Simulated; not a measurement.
An input for a plane-wave PAW code:

```yaml
crystal:
  lattice:
    - [0.0, 4.1280223224, 4.1280223224]
    - [4.1280223224, 0.0, 4.1280223224]
    - [4.1280223224, 4.1280223224, 0.0]
  atoms:
    - { symbol: Ra, position: [0.75, 0.75, 0.75] }
    - { symbol: Ra, position: [0.5, 0.5, 0.5] }
    - { symbol: Pt, position: [0.0, 0.0, 0.0] }
    - { symbol: Pt, position: [0.25, 0.25, 0.25] }
basis:
  ecutwfc: 600
  ecutrho_ratio: 5
kpoints:
  mp_grid: { grid: [8, 8, 8] }
hamiltonian:
  xc: pbesol
scf:
  occupations: { method: gaussian, width: 0.05 }
output:
  forces: true
  stress: true
  eigenvalues: true
```

The structure was built from a prototype; whether the compound forms in it isn't claimed.

Before reading the output: what should come out?

Pressure -8.6 GPa, gap on the mesh zero (metallic) (PBEsol, scalar-relativistic).

The output:

```
Pseudopotentials: kind: paw
Pseudopotential: Ra, paw, valence charge 20, recommended cutoff 540 eV (normal), Ra.paw
Pseudopotential: Pt, paw, valence charge 18, recommended cutoff 420 eV (normal), Pt.paw
Crystal: 4 atoms, lattice volume = 140.688 Å³
Basis set: ecut = 600 eV, 4645 PW (Γ), exchange–correlation on 108×108×108 points (8 copies of the dense FFT grid, shifted against one another)
Bands: 46, of which v1, the nominal top of the filled ones, is band 38 counted from 1 (37 counted from 0)
Symmetry: 48 space group operations
Space group: Fd-3m (ITA 227), of the structure as read, at distance tolerance 5.2e-5 Å
k-points: 29 of 512
Initial density: superposition of atomic densities (chi_scale 0.1, normalization cell, long waves kept (reshape's long-wave potential 0.00 eV rms))
Initial wavefunctions: pseudopotential atomic-orbital guess
Functional: x = pbesol(κ = 0.804, μ = 0.12346), c = pbesol(β = 0.046)
```

SCF trace (energy estimate counted from the last row):
```tsv
iteration	ΔE (eV)	density residual (eV)
1	-35.201	4.45e2
2	-0.256	3.17e0
3	-0.079	6.63e-1
4	-2.9e-03	3.86e-2
5	-8.7e-04	3.20e-3
6	-1.5e-04	8.01e-5
7	1.0e-06	5.17e-6
8	0.000	5.76e-7
9	0.000	2.92e-7
10	0.000	4.66e-8
```

```
SCF 1 converged in 10 iterations: F = -55137.505612 eV  dr2 = 4.66e-8
SCF converged after 10 iterations
Free energy (F): -55137.505612 eV
E sigma→0 (E₀):  -55137.503934 eV
Entropy (-TS):   -0.003355 eV (-0.839 meV/atom)
Fermi energy:    11.740368 eV
--- Forces (eV/Å), atoms counted from 1 ---
  atom   1  Ra     0.00000000     0.00000000     0.00000000
  atom   2  Ra     0.00000000     0.00000000     0.00000000
  atom   3  Pt     0.00000000     0.00000000     0.00000000
  atom   4  Pt     0.00000000     0.00000000     0.00000000
--- Stress (GPa, compression-positive) ---
       -8.551157       0.000000       0.000000
        0.000000      -8.551157       0.000000
        0.000000       0.000000      -8.551157
  P = ⅓ Tr σ = -8.5512 GPa (-85.512 kbar)
```

It took of the order of 29 core-seconds on a shared host.

Scalar-relativistic only: spin–orbit splittings of the heavy atoms' levels are missing.
